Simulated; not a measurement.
The elements of this relaxed trial crystal are hidden behind letters.

```
lattice vectors (Å)
   4.3410    0.0000    0.0000
   0.0000    4.3410    0.0000
   0.0000    0.0000    4.3410
fractional positions
X 0.5000 0.5000 0.5000
X 0.0000 0.0000 0.0000
Z 0.5000 0.0000 0.0000
Z 0.0000 0.5000 0.0000
Z 0.0000 0.0000 0.5000
```

These are results of an electronic-structure code, DFT PBE, scalar-relativistic, plane waves, PAW, not measurements. The final run on the 5-atom cell used 420 eV, a Γ-centred 10×10×10 mesh, 0.10 eV smearing and collinear spin.

| Quantity | Value |
| --- | --- |
| Space group | Pm-3m (No. 221) |
| Conventional cell | a = 4.341 Å |
| Volume per atom | 16.36 Å³ |
| Density | 7.14 g/cm³ |
| Formation energy | −2.40 eV/atom |
| Gap on the 10×10×10 mesh of the 5-atom cell | 0 eV (a metal) |
| Net moment per atom | 2.40 μB |

Energies are uncorrected and count from the elements' standard states at the same level.

Task: X is a lanthanide and Z is a p-block element of period 2. Which elements are they?

Result: X = Eu, Z = O, so the formula is Eu2O3. Density times volume gives a mean mass of 7.14 × 16.36/1.6605 = 70.3 u per atom, and this set has 70.4 u. Among the elements that the hints allow, noble gases aside, only these give it. Eu on its first site has 12 O at 3.07 Å; around Eu on its second site lie 6 O at 2.17 Å; O has 2 Eu at 2.17 Å, 4 Eu at 3.07 Å and 8 O at 3.07 Å.

In such compounds of Eu a zero gap at this level may well be an artefact, since no Hubbard U is applied. The magnetic state reached may not be the lowest. Symmetry constrained the relaxation, so the result can be a saddle point.

Wall time of the runs with 5 atoms in the input, where recorded: PBE single point, 12 s; PBE cell relaxation (2 runs), 44 s to 4.7 min each. They ran on one thread of Intel Xeon Platinum 8259CL (Skylake/Cascade Lake). Launch command: `dft run input.yaml --threads 1 --pin off --max-ram 2560MiB --backend cpu --events-out ev --progress --plain --runs-dir out`. The times give a sense of scale, and aren't a controlled comparison. The hosts were shared with other jobs. The program was a development build.
